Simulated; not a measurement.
A starting guess for TaN:

```xyz
2
Lattice="0.0000 2.1163 2.1163 2.1163 0.0000 2.1163 2.1163 2.1163 0.0000" Properties=species:S:1:pos:R:3 pbc="T T T"
N      0.0000     0.0000     0.0000
Ta     2.1163     2.1163     2.1163
```

Task: What pressure does the unnamed program at the r²SCAN level (PAW) find here?

Result: 51.2 GPa.

Task: Cell and atoms are relaxed under the start's symmetry. What changes?

Result: The volume grows by 12.0 % and the energy changes by -164 meV/atom; space group Fm-3m. Structure at the end of this first relaxation, on a coarse k-mesh:
```xyz
2
Lattice="0.0000 2.1978 2.1978 2.1978 0.0000 2.1978 2.1978 2.1978 0.0000" Properties=species:S:1:pos:R:3 pbc="T T T"
N      0.0000     0.0000     0.0000
Ta     2.1978     2.1978     2.1978
```

Symmetry was held in the r²SCAN relaxation. The run is not spin-polarised. Scalar-relativistic: spin–orbit coupling is off unless named, which matters more the heavier the elements.

Potentials: the later of the program's two PAW sets.
